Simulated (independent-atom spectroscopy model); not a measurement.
**Simulated characterisation of ThP**

Density 8.829 g/cm³ (from a cell in the Crystallography Open Database); formula mass 263 g/mol; mass fractions Th 88.2 %, P 11.8 %.

**Microprobe k-ratios.** k-ratios are calculated against notional pure-element standards by Monte Carlo with 8000 tracks; absorption is included, secondary fluorescence is not, and H to Be give no line.

Beam 10 keV at normal incidence, take-off angle 40°.

| line | mass share (%) | k-ratio | k / mass fraction | escaping fraction | mean depth (nm) |
| --- | --- | --- | --- | --- | --- |
| Th Mα | 88.2 | 0.810 | 0.92 | 0.90 | 100 |
| P Kα | 11.8 | 0.143 | 1.21 | 0.80 | 110 |

**Electron backscattering and penetration.** Simulated by single-scattering Monte Carlo in a thick homogeneous target (6000 tracks per energy, so values carry statistical noise): Dirac partial-wave elastic cross sections of free atoms and continuous slowing down by the Joy-Luo formula, without straggling or secondary electrons. Tracks are followed down to 3 % of the beam energy or 100 eV, whichever is larger.

Beam tilt 70° from the normal.

```csv
beam (keV),backscatter coefficient,mean exit energy / beam energy,depth holding 99 % of tracks (nm),median deposition depth (nm),radius holding 90 % of exits (nm)
2,0.63,0.77,37,7.2,23
3,0.64,0.79,63,13,36
5,0.65,0.81,130,28,72
```

Timing: of two timed runs behind this (inputs of 2 atoms), the shorter needed 0.29 s of wall time and the longer 0.47 s, on one thread of Intel Xeon at 2.6 GHz (Ice Lake). The hosts were shared with other jobs.
